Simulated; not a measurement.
Input file for the program:

Input:
```yaml
crystal:
  lattice:
    - [4.3835768855, 0.0, 0.0]
    - [-2.1917884427, 3.7962889423, 0.0]
    - [0.0, 0.0, 7.1539621501]
  atoms:
    - { symbol: Cd, position: [0.6666666667, 0.3333333333, 0.0004617409] }
    - { symbol: Cd, position: [0.3333333333, 0.6666666667, 0.5004617409] }
    - { symbol: Se, position: [0.6666666667, 0.3333333333, 0.6247382591] }
    - { symbol: Se, position: [0.3333333333, 0.6666666667, 0.1247382591] }
kpoints:
  mp_grid: { grid: [7, 7, 4] }
basis: { xc_grid: 2 }
hamiltonian:
  xc: pbe
  pseudopotentials: { kind: paw }
scf:
  occupations: { method: gaussian, width: 0.01 }
relax:
  f_tol: 0.01
  max_steps: 60
  cell: { stress_tol: 0.008 }
output: { eigenvalues: true }
```

Output (shortened):

```
Pseudopotential: Cd, paw, valence charge 20
Pseudopotential: Se, paw, valence charge 16
Functional definition: PBE
Crystal: 4 atoms, lattice volume = 119.051 Å³
Basis set: ecut = 420 eV, 2333 PW (Γ), exchange–correlation on 60×60×96 points (8 copies of the dense FFT grid, shifted against one another)
Bands: 44, of which v1, the nominal top of the filled ones, is band 36 counted from 1 (35 counted from 0)
Symmetry: 12 space group operations
Space group: P63mc (ITA 186), of the structure as read, at distance tolerance 4.9e-5 Å
k-points: 24 of 196 (time reversal used)
SCF iter   1: F=—  HF=-27449.586497 eV  |F-HF|=—  |Δ(HF+E_count)|=         —  Δρ=1.00e-3  dr2=2.48e-3  ethr=1.77e-3  ⟨swp⟩=6.5  Hψ=3977  notcnv=0
preconditioner: auto → Resta (q_TF=auto, 2.509 Å⁻¹)
SCF iter   2: F=—  HF=-27449.587328 eV  |F-HF|=—  |Δ(HF+E_count)|=   8.32e-4  Δρ=5.49e-4  dr2=6.90e-4  ethr=3.44e-6  ⟨swp⟩=2.0  Hψ=1800  notcnv=0  defer=72
SCF iter   3: F=—  HF=-27449.587377 eV  |F-HF|=—  |Δ(HF+E_count)|=   4.83e-5  Δρ=2.05e-4  dr2=4.13e-5  ethr=9.59e-7  ⟨swp⟩=2.0  Hψ=1560  notcnv=0  defer=72
SCF iter   4: F=—  HF=-27449.587363 eV  |F-HF|=—  |Δ(HF+E_count)|=   1.37e-5  Δρ=1.03e-4  dr2=1.49e-5  ethr=5.74e-8  ⟨swp⟩=2.0  Hψ=1652  notcnv=0  defer=72
SCF iter   5: F=—  HF=-27449.587387 eV  |F-HF|=—  |Δ(HF+E_count)|=   2.42e-5  Δρ=4.50e-5  dr2=3.43e-6  ethr=2.06e-8  ⟨swp⟩=2.0  Hψ=1418  notcnv=0  defer=72
SCF iter   6: F=—  HF=-27449.587388 eV  |F-HF|=—  |Δ(HF+E_count)|=   1.02e-6  Δρ=1.10e-5  dr2=1.31e-7  ethr=4.76e-9  ⟨swp⟩=2.0  Hψ=1416  notcnv=0  defer=72
SCF iter   7: F=-27449.587389 eV  HF=-27449.587389 eV  |F-HF|=2.18e-10  |Δ(HF+E_count)|=   3.34e-7  Δρ=3.95e-6  dr2=1.63e-8  ethr=1.39e-10  ⟨swp⟩=8.2  Hψ=4547  notcnv=0
SCF 1 converged in 7 iterations: F = -27449.587389 eV  dr2 = 1.63e-8
relax step   1: F+E_penalty+E_count = -27449.58738857 eV  Δ(F+E_penalty+E_count) = +0.000e0 eV  max|allowed force component| = 1.540e-3 eV/Å  Δτ_max = 0.0000 Å  P = -0.011 GPa  Ω = 119.051 Å³  (7 SCF iters, dr2 threshold 1.00e-7 eV, accepted)
Crystal: 4 atoms, lattice volume = 119.011 Å³
iter 1 solved again at ethr=1.04e-9 eV; its pass at ethr=3.10e-3 eV (dr2=7.46e-7 eV) is discarded
SCF iter   1: F=—  HF=-27449.587435 eV  |F-HF|=—  |Δ(HF+E_count)|=         —  Δρ=1.98e-5  dr2=4.18e-7  ethr=1.04e-9  ⟨swp⟩=2.0  Hψ=4475  notcnv=0
preconditioner: auto → Resta (q_TF=auto, 2.509 Å⁻¹)
SCF iter   2: F=—  HF=-27449.587398 eV  |F-HF|=—  |Δ(HF+E_count)|=   3.66e-5  Δρ=9.19e-6  dr2=8.29e-8  ethr=5.80e-10  ⟨swp⟩=2.0  Hψ=1488  notcnv=0
SCF iter   3: F=—  HF=-27449.587398 eV  |F-HF|=—  |Δ(HF+E_count)|=   1.39e-8  Δρ=2.19e-6  dr2=7.00e-9  ethr=1.15e-10  ⟨swp⟩=2.6  Hψ=1704  notcnv=0
SCF iter   4: F=—  HF=-27449.587398 eV  |F-HF|=—  |Δ(HF+E_count)|=   1.43e-9  Δρ=7.91e-7  dr2=1.41e-9  ethr=9.72e-12  ⟨swp⟩=2.0  Hψ=1728  notcnv=0
SCF iter   5: F=-27449.587398 eV  HF=-27449.587398 eV  |F-HF|=1.86e-10  |Δ(HF+E_count)|=  4.84e-10  Δρ=2.78e-7  dr2=1.10e-10  ethr=1.00e-12  ⟨swp⟩=4.0  Hψ=3391  notcnv=0
SCF 2 converged in 5 iterations: F = -27449.587398 eV  dr2 = 1.10e-10
relax step   2: F+E_penalty+E_count = -27449.58739839 eV  Δ(F+E_penalty+E_count) = -9.822e-6 eV  max|allowed force component| = 1.111e-4 eV/Å  Δτ_max = 0.0001 Å  P = +0.005 GPa  Ω = 119.011 Å³  energy of the carried Pulay correction = +8.313e-6 eV  (5 SCF …
Crystal: 4 atoms, lattice volume = 119.011 Å³
iter 1 solved again at ethr=9.60e-8 eV; its pass at ethr=3.10e-3 eV (dr2=6.91e-5 eV) is discarded
SCF iter   1: F=—  HF=-27449.587429 eV  |F-HF|=—  |Δ(HF+E_count)|=         —  Δρ=1.24e-6  dr2=5.76e-10  ethr=9.60e-8  ⟨swp⟩=3.0  Hψ=6715  notcnv=0
preconditioner: auto → Resta (q_TF=auto, 2.509 Å⁻¹)
SCF iter   2: F=—  HF=-27449.587391 eV  |F-HF|=—  |Δ(HF+E_count)|=   3.79e-5  Δρ=6.88e-7  dr2=2.04e-10  ethr=1.00e-12  ⟨swp⟩=3.0  Hψ=2731  notcnv=0
SCF iter   3: F=—  HF=-27449.587391 eV  |F-HF|=—  |Δ(HF+E_count)|=  1.24e-10  Δρ=4.66e-7  dr2=1.01e-10  ethr=1.00e-12  ⟨swp⟩=1.0  Hψ=1056  notcnv=0
SCF iter   4: F=—  HF=-27449.587391 eV  |F-HF|=—  |Δ(HF+E_count)|=  1.46e-10  Δρ=1.21e-7  dr2=6.89e-12  ethr=1.00e-12  ⟨swp⟩=1.8  Hψ=1090  notcnv=0
SCF iter   5: F=—  HF=-27449.587391 eV  |F-HF|=—  |Δ(HF+E_count)|=    0.00e0  Δρ=7.83e-8  dr2=3.10e-12  ethr=1.00e-12  ⟨swp⟩=1.0  Hψ=1056  notcnv=0
SCF iter   6: F=-27449.587391 eV  HF=-27449.587391 eV  |F-HF|=1.46e-11  |Δ(HF+E_count)|=  3.64e-12  Δρ=3.11e-8  dr2=4.94e-13  ethr=1.00e-12  ⟨swp⟩=3.4  Hψ=3791  notcnv=0
SCF 3 converged in 6 iterations: F = -27449.587391 eV  dr2 = 4.94e-13
relax step   3: F+E_penalty+E_count = -27449.58739101 eV  Δ(F+E_penalty+E_count) = +7.379e-6 eV  max|allowed force component| = 1.108e-4 eV/Å  Δτ_max = 0.0000 Å  P = +0.005 GPa  Ω = 119.011 Å³  stress off target by 4.70e-3 GPa  SCF on the basis re-selected at …
basis re-selected at this cell: Δ(F+E_penalty+E_count) = +7.379e-6 eV, ΔP = +0.000 GPa vs the last step
the relaxation is at rest under the 12 symmetry operations that the run kept from its start: a minimum is not shown …
SCF converged after 6 iterations
Stability not checked: this state was not tested for a lower state beside it, because too few of the mixer's solves of this state at the end of the SCF gave a …
Free energy (F): -27449.587391 eV
Harris-Foulkes:  -27449.587391 eV  (|F-HF|=1.46e-11)
Internal energy: -27449.587391 eV  (E = F + TS)
E sigma→0 (E₀):  -27449.587391 eV
Fermi energy:    6.968578 eV
--- Per-component energies (eV) ---
  E_band       = -1827.192849
  E_kinetic    = 1245.604809
  E_local      = -13035.417719  (includes V_loc(G=0)·N_el)
  E_nonlocal   = -1124.275445
  E_hartree    = 6184.354505
  E_xc         = -561.039421
  E_vxc        = -638.417714  (∫ρ·V_xc dr)
  E_paw        = -11989.833691  (= ΣΔE_a)
  E_vpaw       = -643.394507  (= ΣTr[D̂ρ^β])
  E_aug_tail   = -0.001227  (compensation charges beyond the density's cutoff)
  E_ewald      = -8168.979201
  E_smearing   =  0.000000  (= −TS)
  E_closure    =  0.000000  (closes the sum)
  Σ components = -27449.587391   (vs F -27449.587391, Δ=0.00e0)
  [band-id]    e_kinetic+e_local+e_nonlocal+2·e_hartree+e_vxc+e_vpaw+e_augmentation_tail = -1827.192793   (vs E_band -1827.192849, Δ=5.59e-5)
--- Forces (eV/Å), atoms counted from 1 ---
  atom   1  Cd     0.00000000     0.00000000    -0.00011079
  atom   2  Cd     0.00000000     0.00000000    -0.00011079
  atom   3  Se     0.00000000     0.00000000     0.00011091
  atom   4  Se     0.00000000     0.00000000     0.00011091
  max |Σ_I F_I| component: 2.43e-7 eV/Å
--- Stress (GPa, compression-positive) ---
        0.004704       0.000000       0.000000
        0.000000       0.004704       0.000000
        0.000000       0.000000       0.004183
  P = ⅓ Tr σ = 0.0045 GPa (0.045 kbar)
--- Band table (eV; the first three rows and the last of 24) ---
  k-point 0: bands = ["-94.8364", "-94.8364", "-55.9051", "-55.9051", "-55.9051", "-55.9051", "-55.9050", "-55.9048", "-39.8458", "-39.8458", "-39.8453", "-39.8453", "-39.8452", "-39.8452", "-39.8426", "-39.8426", "-39.8426", "-39.8426", "-5.6023", "-5.2720", …
  k-point 1: bands = ["-94.8364", "-94.8364", "-55.9051", "-55.9051", "-55.9051", "-55.9051", "-55.9050", "-55.9049", "-39.8458", "-39.8458", "-39.8453", "-39.8453", "-39.8452", "-39.8452", "-39.8426", "-39.8426", "-39.8426", "-39.8426", "-5.5536", "-5.3197", …
  k-point 2: bands = ["-94.8364", "-94.8364", "-55.9051", "-55.9051", "-55.9051", "-55.9051", "-55.9049", "-55.9049", "-39.8458", "-39.8458", "-39.8453", "-39.8453", "-39.8453", "-39.8453", "-39.8426", "-39.8426", "-39.8426", "-39.8426", "-5.4362", "-5.4362", …
  k-point 23: bands = ["-94.8364", "-94.8364", "-55.9052", "-55.9052", "-55.9052", "-55.9052", "-55.9049", "-55.9049", "-39.8458", "-39.8458", "-39.8453", "-39.8453", "-39.8453", "-39.8453", "-39.8426", "-39.8426", "-39.8426", "-39.8426", "-5.2014", …
--- Relaxed structure (2 steps of the walk, 2 accepted, 1 SCFs on fresh bases) ---
  F+E_penalty+E_count = -27449.58739101 eV   max|allowed force component| = 1.108e-4 eV/Å   (the final SCF, on the basis selected at the relaxed cell)
  cell:  # Å, volume = 119.0111 Å³
    - [4.3829191816357636, -2.8863013699321617e-11, 0.0]
    - [-2.1914595907928858, 3.7957193540451053, 0.0]
    - [0.0, 0.0, 7.153686793939407]
  atoms:
    - { symbol: Cd, position: [0.6666666666666665, 0.3333333333333333, 0.0004794071197374484] }
    - { symbol: Cd, position: [0.33333333333333337, 0.6666666666666666, 0.5004794071197373] }
    - { symbol: Se, position: [0.6666666666666665, 0.3333333333333333, 0.6247205928802625] }
    - { symbol: Se, position: [0.33333333333333337, 0.6666666666666666, 0.12472059288026252] }
```

Cost: roughly 40 core-seconds on shared cores.

Space group P6_3mc (wurtzite). The cell was relaxed with PBE under the symmetry of its start. Scalar-relativistic: spin–orbit coupling is off unless named, which matters more the heavier the elements.

Potentials: the later of the program's two PAW sets.

The program is a plane-wave DFT code.
